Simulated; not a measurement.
Li₂O (anti-fluorite), relaxed with PBE (plane waves, PAW): a = b = c = 4.6262 Å, α = β = γ = 90.00°.

| Quantity | Value |
|---|---|
| gap (eV) | 4.98 |
| ΔH_f (eV/atom) | -1.83 |

**Question.** The same phase is relaxed and computed with r²SCAN in the same code. What are the cell and these values now?

**Answer.** a = b = c = 4.573 Å, α = β = γ = 90.00°.

- gap (eV) = 5.77
- ΔH_f (eV/atom) = -1.97

All cells were relaxed under the symmetry of their starts (and spin orders); stability against distortions was not tested throughout.

Potentials: the later of the program's two PAW sets.

The program is a plane-wave DFT code.

Formation energies count from the lowest solids of the elements computed at the same level, not from gases.
